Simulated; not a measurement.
GeF₂:
Space group P2₁2₁2₁ (No. 19); a = 4.4983 Å, b = 5.1523 Å, c = 8.0988 Å, α = 90.00°, β = 90.00°, γ = 90.00°

```tsv
atom	site	symmetry	x	y	z
Ge	4a	1	0.2434	0.0004	0.1299
F	4a	1	0.0628	0.2322	0.2837
F	4a	1	0.4648	0.4194	0.0251
```

Relaxed at zero pressure with r²SCAN+D4 (plane waves, PAW).

Task: The volume is raised by 6 % and shape and atoms relax at that volume. What pressure results, and how do the axes share the change?

Result: -0.7 GPa; a 4.4 %, b -0.3 %, c 1.8 %; the energy rises by 2 meV/atom.

Task: The gap sampled on the k-mesh is 4.49 eV before. And after?

Result: 4.52 eV.

Task: Give the new structure.

Result: 
Space group P2₁2₁2₁ (No. 19); a = 4.697 Å, b = 5.137 Å, c = 8.247 Å, α = β = γ = 90.00°

| atom | site | symmetry | x | y | z |
|---|---|---|---|---|---|
| Ge | 4a | 1 | 0.2294 | 0.0021 | 0.1300 |
| F | 4a | 1 | 0.0755 | 0.2461 | 0.2802 |
| F | 4a | 1 | 0.4649 | 0.4107 | 0.0211 |

The phase is kept; no other phase was compared at this pressure.

Space group P2_12_12_1. The workflow started from a Materials Project entry (that database holds measured and hypothetical structures alike); the Crystallography Open Database files this formula in space group No. 19, but the cells were not matched. Whether it is the stable phase at ambient conditions was not checked. The r²SCAN+D4 relaxation kept the symmetry of its start; its stability against distortions is not shown here. Scalar-relativistic: spin–orbit coupling is off unless named, which matters more the heavier the elements.

Potentials: the later of the program's two PAW sets.
